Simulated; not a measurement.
YOF:
```
CELL_PARAMETERS angstrom
      1.86881     1.07896     6.19108
     -1.86881     1.07896     6.19108
      0.00000    -2.15792     6.19108
ATOMIC_POSITIONS crystal
  Y  0.74180 0.74180 0.74180
  Y  0.25820 0.25820 0.25820
  O  0.62120 0.62120 0.62120
  O  0.37880 0.37880 0.37880
  F  0.13042 0.13042 0.13042
  F  0.86958 0.86958 0.86958
```

Relaxed with LDA.

Problem. Decompose the optical modes at the zone centre into irreducible representations, and say which are infrared and Raman allowed.

Solution. Point group -3m: Γ_opt = 3A1g + 2A2u + 3Eg + 2Eu. Infrared: A2u, Eu. Raman: A1g, Eg.

Problem. Assign frequencies (DFPT, LDA in a plane-wave PAW code; without the LO–TO term).

Solution. Eg 140, Eu 242, A1g 250, A2u 263, Eg 316, A1g 364, Eu 431, Eg 478, A1g 482, A2u 492 cm⁻¹.

Space group R-3m. The workflow started from a Materials Project entry (that database holds measured and hypothetical structures alike); the Crystallography Open Database files this formula in space group No. 166, but the cells were not matched. Whether it is the stable phase at ambient conditions was not checked. Symmetry was held in the LDA relaxation; of distortions, only those at the zone centre were tested. No spin polarisation was allowed.

Potentials: the later of the program's two PAW sets.
